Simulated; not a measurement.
Input file for the program:

Input:
```yaml
crystal:
  lattice:
    - [0.0, 2.4087, 2.4087]
    - [2.4087, 0.0, 2.4087]
    - [2.4087, 2.4087, 0.0]
  atoms:
    - { symbol: Ca, position: [0.0, 0.0, 0.0] }
    - { symbol: O, position: [0.5, 0.5, 0.5] }
kpoints:
  mp_grid: { grid: [9, 9, 9] }
basis: { xc_grid: 2 }
hamiltonian:
  xc: pbesol
  pseudopotentials: { kind: paw }
scf:
  occupations: { method: gaussian, width: 0.05 }
relax:
  f_tol: 0.02
  max_steps: 150
  cell: {}
output: { eigenvalues: true }
```

Output (shortened):

```
Pseudopotential: Ca, paw, valence charge 10
Pseudopotential: O, paw, valence charge 6
Functional definition: PBEsol
Crystal: 2 atoms, lattice volume = 27.950 Å³
Basis set: ecut = 420 eV, 537 PW (Γ), exchange–correlation on 48×48×48 points (8 copies of the dense FFT grid, shifted against one another)
Bands: 12, of which v1, the nominal top of the filled ones, is band 8 counted from 1 (7 counted from 0)
Symmetry: 48 space group operations
Space group: Fm-3m (ITA 225), of the structure as read, at distance tolerance 3.0e-5 Å
k-points: 35 of 729
SCF iter   1: F=—  HF=-2358.108935 eV  |F-HF|=—  |Δ(HF+E_count)|=         —  Δρ=1.39e-2  dr2=4.82e-2  ethr=1.77e-3  ⟨swp⟩=6.9  Hψ=2936  notcnv=0
preconditioner: auto → none
SCF iter   2: F=—  HF=-2358.095794 eV  |F-HF|=—  |Δ(HF+E_count)|=   1.31e-2  Δρ=2.51e-3  dr2=1.88e-3  ethr=3.02e-4  ⟨swp⟩=2.2  Hψ=875  notcnv=0
SCF iter   3: F=—  HF=-2358.095446 eV  |F-HF|=—  |Δ(HF+E_count)|=   3.48e-4  Δρ=6.50e-4  dr2=4.97e-5  ethr=1.17e-5  ⟨swp⟩=2.7  Hψ=735  notcnv=0
SCF iter   4: F=—  HF=-2358.095462 eV  |F-HF|=—  |Δ(HF+E_count)|=   1.60e-5  Δρ=1.25e-4  dr2=4.42e-6  ethr=3.11e-7  ⟨swp⟩=1.0  Hψ=420  notcnv=0
iter 5 did not close the SCF: its close was put off for the readings that it lacked (scf_convergence_deferred on its scf_iter line)
SCF iter   5: F=-2358.095462 eV  HF=-2358.095462 eV  |F-HF|=3.78e-9  |Δ(HF+E_count)|=   1.62e-7  Δρ=6.90e-6  dr2=3.67e-9  ethr=2.76e-8  ⟨swp⟩=2.2  Hψ=522  notcnv=0
SCF iter   6: F=-2358.095462 eV  HF=-2358.095462 eV  |F-HF|=1.85e-10  |Δ(HF+E_count)|=   4.74e-9  Δρ=1.17e-6  dr2=3.00e-10  ethr=2.30e-11  ⟨swp⟩=1.3  Hψ=1271  notcnv=0
SCF 1 converged in 6 iterations: F = -2358.095462 eV  dr2 = 3.00e-10
relax step   1: F+E_penalty+E_count = -2358.09546174 eV  Δ(F+E_penalty+E_count) = +0.000e0 eV  max|allowed force component| = 0.0 eV/Å  Δτ_max = 0.0000 Å  P = -3.397 GPa  Ω = 27.950 Å³  (6 SCF iters, dr2 threshold 1.00e-7 eV, accepted)
Crystal: 2 atoms, lattice volume = 26.933 Å³
Basis set: ecut = 420 eV, 531 PW (Γ), exchange–correlation on 48×48×48 points (8 copies of the dense FFT grid, shifted against one another)
iter 1 solved again at ethr=3.75e-6 eV; its pass at ethr=3.10e-3 eV (dr2=6.00e-4 eV) is discarded
SCF iter   1: F=—  HF=-2358.106977 eV  |F-HF|=—  |Δ(HF+E_count)|=         —  Δρ=1.58e-3  dr2=6.24e-4  ethr=3.75e-6  ⟨swp⟩=1.1  Hψ=3045  notcnv=0
preconditioner: auto → none
SCF iter   2: F=—  HF=-2358.106894 eV  |F-HF|=—  |Δ(HF+E_count)|=   8.36e-5  Δρ=7.22e-4  dr2=9.35e-5  ethr=3.75e-6  ⟨swp⟩=2.9  Hψ=779  notcnv=0
SCF iter   3: F=—  HF=-2358.106947 eV  |F-HF|=—  |Δ(HF+E_count)|=   5.28e-5  Δρ=2.47e-4  dr2=1.19e-5  ethr=5.85e-7  ⟨swp⟩=2.9  Hψ=688  notcnv=0
SCF iter   4: F=—  HF=-2358.106952 eV  |F-HF|=—  |Δ(HF+E_count)|=   5.40e-6  Δρ=2.49e-4  dr2=1.57e-5  ethr=7.43e-8  ⟨swp⟩=2.0  Hψ=557  notcnv=0
SCF iter   5: F=—  HF=-2358.106949 eV  |F-HF|=—  |Δ(HF+E_count)|=   2.83e-6  Δρ=4.98e-5  dr2=7.17e-7  ethr=7.43e-8  ⟨swp⟩=2.0  Hψ=524  notcnv=0
SCF iter   6: F=-2358.106949 eV  HF=-2358.106949 eV  |F-HF|=6.33e-9  |Δ(HF+E_count)|=   6.43e-8  Δρ=6.07e-6  dr2=1.00e-8  ethr=1.25e-9  ⟨swp⟩=5.0  Hψ=1813  notcnv=0
SCF 2 converged in 6 iterations: F = -2358.106949 eV  dr2 = 1.00e-8
relax step   2: F+E_penalty+E_count = -2358.10694901 eV  Δ(F+E_penalty+E_count) = -1.149e-2 eV  max|allowed force component| = 0.0 eV/Å  Δτ_max = 0.0000 Å  P = +0.814 GPa  Ω = 26.933 Å³  energy of the carried Pulay correction = +2.874e-3 eV  (6 SCF iters, dr2 …
Crystal: 2 atoms, lattice volume = 27.123 Å³
iter 1 solved again at ethr=1.74e-7 eV; its pass at ethr=3.10e-3 eV (dr2=2.78e-5 eV) is discarded
SCF iter   1: F=—  HF=-2358.106854 eV  |F-HF|=—  |Δ(HF+E_count)|=         —  Δρ=3.08e-4  dr2=2.33e-5  ethr=1.74e-7  ⟨swp⟩=2.0  Hψ=2996  notcnv=0
preconditioner: auto → none
SCF iter   2: F=—  HF=-2358.106860 eV  |F-HF|=—  |Δ(HF+E_count)|=   6.33e-6  Δρ=1.31e-4  dr2=3.29e-6  ethr=1.46e-7  ⟨swp⟩=3.0  Hψ=797  notcnv=0
SCF iter   3: F=-2358.106862 eV  HF=-2358.106862 eV  |F-HF|=1.40e-7  |Δ(HF+E_count)|=   1.61e-6  Δρ=3.23e-5  dr2=1.99e-7  ethr=1.25e-9  ⟨swp⟩=2.0  Hψ=1563  notcnv=0
SCF 3 converged in 3 iterations: F = -2358.106862 eV  dr2 = 1.99e-7
relax step   3: F+E_penalty+E_count = -2358.10686173 eV  Δ(F+E_penalty+E_count) = +8.727e-5 eV  max|allowed force component| = 0.0 eV/Å  Δτ_max = 0.0000 Å  P = -0.036 GPa  Ω = 27.123 Å³  energy of the carried Pulay correction = +2.327e-3 eV  (3 SCF iters, dr2 …
Crystal: 2 atoms, lattice volume = 27.123 Å³
iter 1 solved again at ethr=3.70e-6 eV; its pass at ethr=3.10e-3 eV (dr2=5.92e-4 eV) is discarded
SCF iter   1: F=—  HF=-2358.104941 eV  |F-HF|=—  |Δ(HF+E_count)|=         —  Δρ=2.12e-4  dr2=2.16e-6  ethr=3.70e-6  ⟨swp⟩=2.4  Hψ=3801  notcnv=0
preconditioner: auto → none
SCF iter   2: F=—  HF=-2358.104952 eV  |F-HF|=—  |Δ(HF+E_count)|=   1.12e-5  Δρ=1.09e-4  dr2=1.38e-6  ethr=1.35e-8  ⟨swp⟩=2.0  Hψ=630  notcnv=0
SCF iter   3: F=—  HF=-2358.104953 eV  |F-HF|=—  |Δ(HF+E_count)|=   3.00e-7  Δρ=6.76e-5  dr2=4.06e-7  ethr=8.65e-9  ⟨swp⟩=2.0  Hψ=526  notcnv=0
SCF iter   4: F=—  HF=-2358.104953 eV  |F-HF|=—  |Δ(HF+E_count)|=   1.59e-7  Δρ=5.84e-6  dr2=3.20e-9  ethr=2.54e-9  ⟨swp⟩=2.0  Hψ=559  notcnv=0
SCF iter   5: F=—  HF=-2358.104953 eV  |F-HF|=—  |Δ(HF+E_count)|=   1.95e-9  Δρ=6.48e-7  dr2=4.02e-11  ethr=2.00e-11  ⟨swp⟩=2.4  Hψ=620  notcnv=0
SCF iter   6: F=-2358.104953 eV  HF=-2358.104953 eV  |F-HF|=0.00e0  |Δ(HF+E_count)|=  2.41e-11  Δρ=5.80e-8  dr2=6.81e-13  ethr=1.00e-12  ⟨swp⟩=5.0  Hψ=1542  notcnv=0
SCF 4 converged in 6 iterations: F = -2358.104953 eV  dr2 = 6.81e-13
relax step   4: F+E_penalty+E_count = -2358.10495275 eV  Δ(F+E_penalty+E_count) = +1.909e-3 eV  max|allowed force component| = 0.0 eV/Å  Δτ_max = 0.0000 Å  P = -0.172 GPa  Ω = 27.123 Å³  stress off target by 1.72e-1 GPa  SCF on the basis re-selected at this …
basis re-selected at this cell: Δ(F+E_penalty+E_count) = +1.909e-3 eV, ΔP = -0.136 GPa vs the last step
Crystal: 2 atoms, lattice volume = 27.085 Å³
iter 1 solved again at ethr=7.09e-9 eV; its pass at ethr=3.10e-3 eV (dr2=1.13e-6 eV) is discarded
SCF iter   1: F=—  HF=-2358.105074 eV  |F-HF|=—  |Δ(HF+E_count)|=         —  Δρ=6.37e-5  dr2=9.68e-7  ethr=7.09e-9  ⟨swp⟩=2.1  Hψ=2889  notcnv=0
preconditioner: auto → none
SCF iter   2: F=—  HF=-2358.105084 eV  |F-HF|=—  |Δ(HF+E_count)|=   9.41e-6  Δρ=2.70e-5  dr2=1.36e-7  ethr=6.05e-9  ⟨swp⟩=2.6  Hψ=729  notcnv=0
SCF iter   3: F=-2358.105084 eV  HF=-2358.105084 eV  |F-HF|=4.68e-9  |Δ(HF+E_count)|=   6.82e-8  Δρ=7.01e-6  dr2=9.72e-9  ethr=4.62e-10  ⟨swp⟩=3.5  Hψ=1163  notcnv=0
SCF 5 converged in 3 iterations: F = -2358.105084 eV  dr2 = 9.72e-9
relax step   5: F+E_penalty+E_count = -2358.10508363 eV  Δ(F+E_penalty+E_count) = -1.309e-4 eV  max|allowed force component| = 0.0 eV/Å  Δτ_max = 0.0000 Å  P = -0.003 GPa  Ω = 27.085 Å³  energy of the carried Pulay correction = +1.096e-4 eV  (3 SCF iters, dr2 …
Crystal: 2 atoms, lattice volume = 27.085 Å³
iter 1 solved again at ethr=3.65e-6 eV; its pass at ethr=3.10e-3 eV (dr2=5.84e-4 eV) is discarded
SCF iter   1: F=—  HF=-2358.104937 eV  |F-HF|=—  |Δ(HF+E_count)|=         —  Δρ=1.23e-5  dr2=1.12e-8  ethr=3.65e-6  ⟨swp⟩=2.4  Hψ=3811  notcnv=0
preconditioner: auto → none
SCF iter   2: F=—  HF=-2358.104947 eV  |F-HF|=—  |Δ(HF+E_count)|=   9.89e-6  Δρ=6.49e-6  dr2=5.83e-9  ethr=6.98e-11  ⟨swp⟩=2.8  Hψ=841  notcnv=0
SCF iter   3: F=—  HF=-2358.104947 eV  |F-HF|=—  |Δ(HF+E_count)|=   4.35e-9  Δρ=4.90e-6  dr2=4.43e-9  ethr=3.64e-11  ⟨swp⟩=2.0  Hψ=557  notcnv=0
SCF iter   4: F=—  HF=-2358.104947 eV  |F-HF|=—  |Δ(HF+E_count)|=  4.67e-10  Δρ=4.26e-7  dr2=4.63e-11  ethr=2.77e-11  ⟨swp⟩=2.0  Hψ=525  notcnv=0
SCF iter   5: F=-2358.104947 eV  HF=-2358.104947 eV  |F-HF|=1.36e-12  |Δ(HF+E_count)|=    0.00e0  Δρ=1.37e-7  dr2=2.55e-12  ethr=1.00e-12  ⟨swp⟩=5.0  Hψ=1517  notcnv=0
SCF 6 converged in 5 iterations: F = -2358.104947 eV  dr2 = 2.55e-12
relax step   6: F+E_penalty+E_count = -2358.10494681 eV  Δ(F+E_penalty+E_count) = +1.368e-4 eV  max|allowed force component| = 0.0 eV/Å  Δτ_max = 0.0000 Å  P = -0.007 GPa  Ω = 27.085 Å³  stress off target by 7.05e-3 GPa  SCF on the basis re-selected at this …
basis re-selected at this cell: Δ(F+E_penalty+E_count) = +1.368e-4 eV, ΔP = -0.004 GPa vs the last step
the relaxation is at rest under the 48 symmetry operations that the run kept from its start: a minimum is not shown …
SCF converged after 5 iterations
Stability not checked: this state was not tested for a lower state beside it, because too few of the mixer's solves of this state at the end of the SCF gave a …
Free energy (F): -2358.104947 eV
Harris-Foulkes:  -2358.104947 eV  (|F-HF|=1.36e-12)
Internal energy: -2358.104947 eV  (E = F + TS)
E sigma→0 (E₀):  -2358.104947 eV
Fermi energy:    9.613452 eV
--- Per-component energies (eV) ---
  E_band       = -96.848039
  E_kinetic    = 455.577933
  E_local      = -877.090498  (includes V_loc(G=0)·N_el)
  E_nonlocal   = 112.868058
  E_hartree    = 289.356153
  E_xc         = -210.708907
  E_vxc        = -266.547136  (∫ρ·V_xc dr)
  E_paw        = -989.036242  (= ΣΔE_a)
  E_vpaw       = -100.371092  (= ΣTr[D̂ρ^β])
  E_aug_tail   = 0.002397  (compensation charges beyond the density's cutoff)
  E_ewald      = -1139.227923
  E_core_change = 0.154082  (= ΣΔE_core)
  E_smearing   =  0.000000  (= −TS)
  E_closure    = 0.000000  (closes the sum)
  Σ components = -2358.104947   (vs F -2358.104947, Δ=0.00e0)
  [band-id]    e_kinetic+e_local+e_nonlocal+2·e_hartree+e_vxc+e_vpaw+e_augmentation_tail = -96.848032   (vs E_band -96.848039, Δ=6.64e-6)
--- Forces (eV/Å), atoms counted from 1 ---
  atom   1  Ca     0.00000000     0.00000000     0.00000000
  atom   2  O      0.00000000     0.00000000     0.00000000
  max |Σ_I F_I| component: 0.0 eV/Å
--- Stress (GPa, compression-positive) ---
       -0.007055       0.000000       0.000000
        0.000000      -0.007055       0.000000
        0.000000       0.000000      -0.007055
  P = ⅓ Tr σ = -0.0071 GPa (-0.071 kbar)
--- Band table (eV; the first three rows and the last of 35) ---
  k-point 0: bands = ["-29.4755", "-10.3014", "-10.3014", "-10.3014", "-7.6643", "7.8121", "7.8121", "7.8121", "12.5914", "14.0786", "14.0786", "14.0786"]
  k-point 1: bands = ["-29.4618", "-10.5043", "-10.3083", "-10.3083", "-7.4548", "7.3601", "7.6340", "7.6340", "13.1567", "14.0336", "14.2983", "14.2983"]
  k-point 2: bands = ["-29.4269", "-10.9258", "-10.3257", "-10.3257", "-7.0153", "6.4498", "7.2283", "7.2283", "14.0176", "14.4532", "14.8942", "14.8942"]
  k-point 34: bands = ["-29.3231", "-10.9530", "-10.7231", "-10.6502", "-6.9460", "6.3545", "6.7198", "6.8174", "13.7237", "14.6857", "16.4446", "17.4668"]
--- Relaxed structure (4 steps of the walk, 4 accepted, 2 SCFs on fresh bases) ---
  F+E_penalty+E_count = -2358.10494681 eV   max|allowed force component| = 0.0 eV/Å   (the final SCF, on the basis selected at the relaxed cell)
  cell:  # Å, volume = 27.0846 Å³
    - [0.0, 2.38358467874214, 2.38358467874214]
    - [2.38358467874214, 0.0, 2.38358467874214]
    - [2.38358467874214, 2.38358467874214, 0.0]
  atoms:
    - { symbol: Ca, position: [0.0, 0.0, 0.0] }
    - { symbol: O, position: [0.49999999999999994, 0.49999999999999994, 0.49999999999999994] }
```

Cost: roughly 6 core-seconds on shared cores.

The cell was relaxed with PBEsol under the symmetry of its start.

Potentials: the later of the program's two PAW sets.

The program is a plane-wave DFT code.
